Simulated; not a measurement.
The relaxed structure here is a generated cell of Cd: the first start was made by placing the elements on the sites of a structure type, and the end was not matched to a known phase here, so it may be hypothetical. Known forms of Cd include space group No. 194.

A relaxed structure of Cd. All values below come from r2SCAN (plane waves to 500 eV, PAW, scalar-relativistic).

```
CELL_PARAMETERS angstrom
      1.47720    -2.56119     0.00000
      1.47720     2.56119     0.00000
      0.00000     0.00000     3.19507
ATOMIC_POSITIONS crystal
  Cd 0.00000 0.00000 0.50000
```

Question: Find the space group and the Wyckoff positions (tolerance 0.01 Å).

Answer: Space group P6/mmm (No. 191); a = 2.9555 Å, b = 2.9555 Å, c = 3.1951 Å, α = 90.00°, β = 90.00°, γ = 120.00°

```tsv
atom	site	symmetry	x	y	z
Cd	1b	6/mmm	0.0000	0.0000	0.5000
```

This is the AFLOW prototype A_hP1_191_a (A_f, as in Sn).

Question: Give the shortest distances between elements (the closest pairs, up to four, under 3.6 Å).

Answer: Cd–Cd 2.95 Å.

The volume per atom is 24.18 Å³. The band gap comes out as no gap (metallic). The density of states at the Fermi level is about 0.40 states/eV/atom (0.05 eV Fermi–Dirac broadening, 18×18×15 k-mesh).

No spin polarisation in the result.

The run could not lose the symmetry of its start, so the end can be a saddle point.

It was reached from a disturbed copy of a Pm-3m (No. 221) cell (AFLOW prototype A_cP1_221_a (A_h)), against which it lies -0.07 eV/atom.
